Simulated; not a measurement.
Theory: DFT PBE, scalar-relativistic, plane waves, PAW. All cells share a 420 eV cutoff and Γ-centred k meshes spaced about 0.3 Å⁻¹ or finer (0.25 for metals, 2π included). No spin polarisation.

A search for Hf₂Ti₂Ge₃ relaxed 18 candidates briefly (structure types from databases with the species swapped, cells proposed by chemical analogy and random cells on Wyckoff sites, of up to 7 atoms) and refined the best few, then tested the leader with random kicks.

Energies over the elements count from the elements' standard structures at the same level, with no fitted energy shifts.

Task: What is the best cell found for Hf₂Ti₂Ge₃?

Result: Space group P-1 (No. 2), triclinic, a = 3.101 Å, b = 3.707 Å, c = 10.991 Å, α = 96.8°, β = 90.6°, γ = 94.0°. Hf is surrounded by 5 Ge at 2.74–2.96 Å, 2 Hf at 3.10 Å, 1 Ti at 3.14 Å and 2 Ge at 3.16–3.21 Å; Ti has 5 Ge at 2.62–2.85 Å, 6 Ti at 2.76–3.10 Å and 1 Hf at 3.14 Å; around Ge on a site of symmetry 1 lie 5 Ti at 2.62–2.85 Å, 2 Hf at 2.74–2.86 Å, 2 Ge at 3.10 Å and 1 Hf at 3.16 Å; around Ge on a site of symmetry -1 lie 4 Hf at 2.75–2.76 Å, 2 Hf at 2.96 Å, 2 Ge at 3.10 Å and 2 Hf at 3.21 Å. It came from a cell proposed by chemical analogy (I4/mmm), after a further fall when its atoms were moved at random. Its energy over the elements is −0.47 eV/atom, and it has no gap on the mesh. Its phonons weren't computed. With its atoms moved at random it came back.

```cif
data_structure
_symmetry_space_group_name_H-M 'P-1'
_symmetry_Int_Tables_number 2
_cell_length_a 3.1005
_cell_length_b 3.7068
_cell_length_c 10.9914
_cell_angle_alpha 96.756
_cell_angle_beta 90.625
_cell_angle_gamma 93.953
_cell_volume 125.13
loop_
_atom_site_label
_atom_site_type_symbol
_atom_site_symmetry_multiplicity
_atom_site_Wyckoff_symbol
_atom_site_fract_x
_atom_site_fract_y
_atom_site_fract_z
_atom_site_occupancy
Hf1 Hf 2 i 0.58956 0.42661 0.85233 1
Ti1 Ti 2 i 0.23797 0.72211 0.42943 1
Ge1 Ge 2 i 0.75517 0.17615 0.31509 1
Ge2 Ge 1 a 0.00000 0.00000 0.00000 1
```

It is the lowest that this search found, not a proven ground state; larger cells weren't tried, and a mixture of other phases may lie lower. Spin–orbit coupling, which can matter for Hf, is left out. The runs of the search kept here took about 230 CPU minutes on Intel(R) Xeon(R) Platinum 8488C (Sapphire Rapids), a shared host. Some types were kept out of the candidates beforehand, so the set may lack a known form.
